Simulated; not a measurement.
# Computed frozen-phonon scan: TiC (rock salt)

Relaxed TiC (rock salt):

```yaml
crystal:
  lattice:
    - [0.00000, 4.33294, 4.33294]
    - [2.16647, 0.00000, 2.16647]
    - [2.16647, 2.16647, 0.00000]
  atoms:
    - { symbol: Ti, position: [0.00000, 0.00000, 0.00000] }
    - { symbol: Ti, position: [0.50000, 0.00000, 0.00000] }
    - { symbol: C, position: [0.25000, 0.50000, 0.50000] }
    - { symbol: C, position: [0.75000, 0.50000, 0.50000] }
```

A phonon eigenvector at L = (0.5, 0.0, 0.0) is frozen into this cell: atom i moves by Q times the vector below, so Q is the largest atomic displacement, in Å. The cell is held. (q is in reciprocal vectors of the primitive cell; the cell shown is doubled to hold the pattern.)

```csv
atom,x,y,z
Ti1,-0.577,0.577,0.577
Ti2,0.577,-0.577,-0.577
```

Atoms not listed stay in place.

All values below come from PBE (plane waves to 420 eV, PAW, scalar-relativistic). k mesh 9×18×18 (Γ-centred), Fermi-Dirac smearing 0.05 eV. Energies are smeared free energies. Stress and pressure are positive under compression. With partly filled bands, energies and forces of such displacements shift with the k mesh and the smearing. The relaxation of TiC began in Pnma and ended in this group. TiC is run without spin polarisation. TiC was relaxed with its symmetry unable to fall. The zero of ΔE is the undisplaced structure.

```csv
Q (Å),ΔE (meV/cell),P (GPa),−dE/dQ from forces (eV/Å)
-0.280,2627,20.8,17.688
-0.233,1857,14.5,15.280
-0.187,1205,9.4,12.610
-0.140,684,5.3,9.658
-0.093,306,2.4,6.525
-0.047,77,0.6,3.289
0.000,0,0.0,0.000
0.047,77,0.6,-3.289
0.093,306,2.4,-6.525
0.140,684,5.3,-9.658
0.187,1205,9.4,-12.610
0.233,1857,14.5,-15.280
0.280,2627,20.8,-17.688
```

Key numbers:

| Item | Result |
|---|---|
| Energy at Q = 0.280 Å | 2627 meV/cell |
| Space group of the distorted cell | R-3m (No. 166), lowered from Fm-3m |
| Symmetry of the curve | even: the same for both signs |
| Shape of the curve | a single well with its minimum at or next to zero displacement |
| Harmonic wavenumber from the curvature (finite differences) | 448 cm⁻¹ |
| Wavenumber by perturbation theory (DFPT in the primitive cell, on the equivalent 18×18×18 k mesh) | 448 cm⁻¹ |

(A displaced cell: forces are minus the slopes of the energy, force constants its curvatures, and phonons follow from these.)
